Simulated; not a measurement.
Data:

MnCuSe4:
```yaml
crystal:
  lattice:
    - [6.24688, 0.00000, 0.00000]
    - [0.00000, 6.25449, 0.00000]
    - [-0.03778, 0.00000, 6.25843]
  atoms:
    - { symbol: Mn, position: [0.00000, 0.50000, 0.50000] }
    - { symbol: Mn, position: [0.00000, 0.00000, 0.00000] }
    - { symbol: Cu, position: [0.50000, 0.50000, 0.00000] }
    - { symbol: Cu, position: [0.50000, 0.00000, 0.50000] }
    - { symbol: Se, position: [0.11618, 0.89411, 0.60586] }
    - { symbol: Se, position: [0.88382, 0.10589, 0.39414] }
    - { symbol: Se, position: [0.88382, 0.39411, 0.89414] }
    - { symbol: Se, position: [0.11618, 0.60589, 0.10586] }
    - { symbol: Se, position: [0.39649, 0.11179, 0.11101] }
    - { symbol: Se, position: [0.60351, 0.88821, 0.88899] }
    - { symbol: Se, position: [0.60351, 0.61179, 0.38899] }
    - { symbol: Se, position: [0.39649, 0.38821, 0.61101] }
```
The run is spin-polarised.

This is the r²SCAN-relaxed structure.

Q: All from r²SCAN in a plane-wave PAW code, unless another level is named. Give the magnetic order.

A: ferromagnetic.

Space group P2_1/c. The first step of the workflow began from a Materials Project structure, measured or hypothetical; the Crystallography Open Database copy checked does not list it. With Mn and Cu taken as one species the cell has the higher symmetry Pa-3, so it may be an ordered model of a mixed-site phase. Its standing as an ambient phase is unchecked. The cell was relaxed with r²SCAN under the symmetry of its start; its stability against distortions is not shown here. The final state is ferromagnetic, chosen from 2 collinear starts compared on coarse meshes (ties went to the first, and starts can fall back to one state), not a proven ground state. Other orbital occupations within this spin state were not tried. No Hubbard U is applied. For itinerant 3d metals, meta-GGAs of the SCAN family and hybrids are commonly reported to give too large moments.

Potentials: the later of the program's two PAW sets.
